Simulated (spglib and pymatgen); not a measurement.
Film: FeB, Cmcm (No. 63), a = 2.9049 Å, b = 7.5838 Å, c = 2.9208 Å, α = β = γ = 90.00°.

Substrate: TiO2, P4₂/mnm (No. 136), a = b = 4.5998 Å, c = 2.9592 Å, α = β = γ = 90.00°; face (100).

How well do low-index faces of FeB match TiO2 (100)? Give a small common cell within about 3 % in length and 1 % in angle.

This is not unique; one that fits is lattice matching after Zur and McGill, cells up to 250 Å², about 3 % in length and 1 % in angle, strain as put on the film; geometry alone, chemistry at the interface ignored.

| film face | film meshes | substrate meshes | area (Å²) | side 1 (Å) | side 2 (Å) | angle (°) | strain 1 (%) | strain 2 (%) |
|---|---|---|---|---|---|---|---|---|
| (100) | 3 | 5 | 68.1 | 2.96 | 23.00 | 90.0 | +1.3 | +1.1 |
| (010) | 8 | 5 | 68.1 | 2.96 | 23.00 | 90.0 | +1.9 | -1.6 |
| (001) | 6 | 5 | 68.1 | 2.96 | 23.00 | 90.0 | +1.9 | +1.1 |
| (110) | 7 | 6 | 81.7 | 2.96 | 27.60 | 90.0 | +1.3 | -2.9 |

TiO2: The structure is the DFT-relaxed one (GGA, GGA+U or r2SCAN) of Materials Project entry mp-2657.

The structure is the DFT-relaxed one (GGA, GGA+U or r2SCAN) of Materials Project entry mp-1007881. By spglib and pymatgen, symprec 0.01 Å.
